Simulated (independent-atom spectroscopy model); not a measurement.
**X-ray reflectivity of B₄C / BN / MoS₂ / CeO₂ / SiC**

Calculated: specular X-ray reflectivity by Parratt recursion with Névot-Croce roughness and Henke factors; no beam divergence or background; θ is the grazing angle of incidence, not 2θ. Photon energy 17479.3 eV; layers from the top.

```
layer  density (g/cm³)  thickness (nm)  roughness of its top (nm)
  B₄C             2.24            6.77                       0.68
   BN             1.99            2.41                        0.8
 MoS₂             4.84            2.36                       0.59
 CeO₂             7.21            4.05                       0.17
  SiC             3.21       substrate                       0.34
```

```
θ (°)  log₁₀ R
 0.08     0.00
 0.11    -0.01
 0.14    -0.44
 0.17    -0.94
  0.2    -1.02
 0.23    -1.23
 0.26    -1.67
 0.29    -2.36
 0.32    -2.70
 0.35    -2.75
 0.38    -3.21
 0.41    -4.63
 0.44    -3.55
 0.47    -3.33
  0.5    -3.57
 0.53    -4.30
 0.56    -4.83
 0.59    -4.44
 0.62    -4.78
 0.65    -4.92
 0.68    -4.23
 0.71    -3.99
 0.74    -4.01
 0.77    -4.17
  0.8    -4.29
 0.83    -4.32
 0.86    -4.40
 0.89    -4.64
 0.92    -5.08
 0.95    -5.71
 0.98    -6.47
 1.01    -8.06
 1.04    -6.16
 1.07    -5.64
  1.1    -5.45
 1.13    -5.42
 1.16    -5.43
 1.19    -5.41
 1.22    -5.40
 1.25    -5.44
 1.28    -5.53
 1.31    -5.64
 1.34    -5.75
 1.37    -5.88
  1.4    -6.07
 1.43    -6.33
 1.46    -6.69
 1.49    -7.10
 1.52    -7.27
 1.55    -7.00
 1.58    -6.72
 1.61    -6.54
 1.64    -6.43
 1.67    -6.37
  1.7    -6.35
 1.73    -6.36
 1.76    -6.40
 1.79    -6.46
 1.82    -6.56
 1.85    -6.67
```

The reflectivity stays below one half from 0.14° on. Away from its ends the grid shows 5 minima deeper than 0.02 in log₁₀ R, and log₁₀ R is -6.7 at 1.85°.
